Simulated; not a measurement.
**Question.** YOF in space group R-3m (No. 166; Y on 6c, O on 6c, F on 6c) is relaxed with DFT-LDA with PAW potentials. What lattice parameters of the conventional cell result?

**Answer.** a = 3.738 Å, c = 18.573 Å.

**Question.** Give the free coordinates with the occupied sites.

**Answer.** In one choice of origin and axes:

| atom | site | symmetry | x | y | z |
|---|---|---|---|---|---|
| Y | 6c | 3m | 0.0000 | 0.0000 | 0.2582 |
| O | 6c | 3m | 0.0000 | 0.0000 | 0.3788 |
| F | 6c | 3m | 0.0000 | 0.0000 | 0.1304 |

**Question.** Is it a metal or does it have a gap at this level?

**Answer.** A gap of 4.96 eV.

The workflow started from a Materials Project entry (that database holds measured and hypothetical structures alike); the Crystallography Open Database files this formula in space group No. 166, but the cells were not matched. Whether it is the stable phase at ambient conditions was not checked. Symmetry was held in the LDA relaxation; its stability against distortions is not shown here. The run is not spin-polarised. Spin–orbit coupling is left out wherever it is not named.

Potentials: the earlier of the program's two PAW sets. The files were generated under PBE; for other functionals the program regenerates the frozen cores, and for LDA and PBEsol the local potential too.
